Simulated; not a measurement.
W₂CO₂:
```
CELL_PARAMETERS angstrom
      2.87980     0.00000     0.00000
     -1.43990     2.49398     0.00000
      0.00000     0.00000    37.00000
ATOMIC_POSITIONS crystal
  O  0.00000 0.00000 0.42901
  W  0.66667 0.33333 0.46223
  C  0.00000 0.00000 0.50000
  W  0.33333 0.66667 0.53777
  O  0.00000 0.00000 0.57099
```
Free-standing layer in the xy plane with vacuum along z and no interaction between images.

Relaxed with PBE. Special points in fractions of this cell's reciprocal vectors: Γ (0.000, 0.000, 0.000); M (0.500, 0.000, 0.000); K (0.333, 0.333, 0.000).

Problem. List the band energies nearest the Fermi level at these points for plane-wave PAW PBE.

Solution. In eV from the Fermi level; about four levels below and three above (degenerate sets whole), none deeper than 8.9 eV; points with the same levels are listed once.

```json
[
 {"k": "Γ", "below": "-2.82 -2.82 -2.21 -0.37", "above": "0.03 0.03 1.36"},
 {"k": "M", "below": "-2.56 -2.34 -1.75 -0.07", "above": "2.88 2.97 3.99"},
 {"k": "K", "below": "-4.21 -4.21 -3.43 -0.60 -0.60", "above": "2.05 2.05 4.07"}
]
```

Space group P-3m1 (M2XT2 MXene (hcp sites)-type). The layer was typed in or built on a layer type; whether it exists free-standing was not checked. The PBE relaxation kept the symmetry of its start; its stability against distortions is not shown here. The run is not spin-polarised. No Hubbard U is applied. Scalar-relativistic: spin–orbit coupling is off unless named, which matters more the heavier the elements.

Potentials: the later of the program's two PAW sets.
